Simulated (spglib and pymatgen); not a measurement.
Simulated powder pattern, Fe Kα, λ = 1.93735 Å (kinematic, ideal powder, no thermal factors, no anomalous dispersion; the 14 strongest lines at most, above 1 %, up to 2θ = 90°):

```
2θ (°)  I/Imax (%)
------  ----------
22.96           62
33.05           52
40.63          100
46.91           17
47.44           33
53.34           30
58.58           23
68.94           23
69.35           11
74.13           12
79.00           11
82.81           15
83.60           29
87.95           13
```

Q: Which structure gives this pattern?
A) Na2Te, Fm-3m (No. 225), a = b = c = 7.2660 Å, α = β = γ = 90.00°
B) NaI, Fm-3m (No. 225), a = b = c = 6.4373 Å, α = β = γ = 90.00°
C) NaBi, P4/mmm (No. 123), a = b = 3.4052 Å, c = 4.8671 Å, α = β = γ = 90.00°
D) Na2S, Fm-3m (No. 225), a = b = c = 6.4983 Å, α = β = γ = 90.00°

A: C, NaBi, P4/mmm (No. 123), a = b = 3.4052 Å, c = 4.8671 Å, α = β = γ = 90.00°

Other candidates: NaI, DFT-relaxed, Materials Project mp-23268; Na2S, DFT-relaxed, Materials Project mp-648; Na2Te, DFT-relaxed, Materials Project mp-2784.

The structure is the DFT-relaxed one (GGA, GGA+U or r2SCAN) of Materials Project entry mp-22924. Worked out with spglib and pymatgen to 0.01 Å.
